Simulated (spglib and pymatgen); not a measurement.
SrCl$_{2}$: a form to analyse

A powder of SrCl₂ is cubic.

Simulated powder pattern, Cu Kα, λ = 1.54184 Å (kinematic, ideal powder, no thermal factors, no anomalous dispersion; the 18 strongest lines at most, above 1 %, up to 2θ = 90°):

```
2θ (°)  I/Imax (%)
------  ----------
22.00           75
36.30          100
42.85           39
52.28           16
57.38           16
59.02          1.0
65.31           32
69.82           12
77.08         10.0
81.32           12
88.31           15
```

### Question
Assign Miller indices and find the cell.

### Answer
With 1/d² = (h² + k² + l²)/a², the values of sin²θ stand in the ratios 3 : 8 : 11 : 16 : 19 : 20 : 24 : 27 : 32 : 35 : 40. Centring F, a = b = c = 6.9995 Å, α = β = γ = 90.00°. Lines: 22.00° (111), 36.30° (220), 42.85° (311), 52.28° (400), 57.38° (331), 59.02° (420), 65.31° (422), 69.82° (511)+(333), 77.08° (440), 81.32° (531), 88.31° (620). The structure behind the pattern has space group Fm-3m (No. 225); the lines alone need not fix it.

Coordinates from mp-23209 of the Materials Project (computed, not measured). Analysis: spglib and pymatgen, 0.01 Å.
